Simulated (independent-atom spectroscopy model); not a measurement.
## LaRu₂: neutron scattering length density

Material: LaRu₂, density 9.886 g/cm³ (from a cell in the Crystallography Open Database). Calculated from tabulated bound coherent scattering lengths (real part) and cross sections, with absorption scaled as 1/v; nuclear scattering only.

Wavelength 1.798 Å.

| Quantity | Value |
| --- | --- |
| Scattering length density | 3.89 × 10⁻⁶ Å⁻² |
| Critical q | 0.0140 Å⁻¹ |
| Absorption coefficient | 0.246 cm⁻¹ |
| Incoherent coefficient | 0.0337 cm⁻¹ |
| N × coherent cross section (no crystal structure) | 0.366 cm⁻¹ |
| 1/e length, absorption and incoherent | 35.8 mm |
| X-ray scattering length density at Cu Kα (rₑNΣf₁, Henke) | 70.7 × 10⁻⁶ Å⁻² |
